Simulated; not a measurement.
A starting guess for MoPt:

```
CELL_PARAMETERS angstrom
      2.76023     0.00000     0.00000
      0.00000     2.76023     0.00000
      0.00000     0.00000     3.82549
ATOMIC_POSITIONS crystal
  Pt 0.00000 0.00000 0.00000
  Mo 0.50000 0.50000 0.50000
```

What pressure does DFT-PBE with PAW potentials find here?

18.8 GPa.

Cell and atoms are relaxed under the start's symmetry. What changes?

The volume grows by 5.8 % and the energy changes by -104 meV/atom; space group P4/mmm. Structure at the end of this first relaxation, on a coarse k-mesh:
```
CELL_PARAMETERS angstrom
      2.73161     0.00000     0.00000
      0.00000     2.73161     0.00000
      0.00000     0.00000     4.13141
ATOMIC_POSITIONS crystal
  Pt 0.00000 0.00000 0.00000
  Mo 0.50000 0.50000 0.50000
```

The start of the workflow was typed in or built on a structure type; neither database checked (COD, Materials Project) lists it. Its standing as an ambient phase is unchecked. Symmetry was held in the PBE relaxation; its stability against distortions is not shown here. No spin polarisation was allowed. Spin–orbit coupling is left out wherever it is not named.

Potentials: the later of the program's two PAW sets.
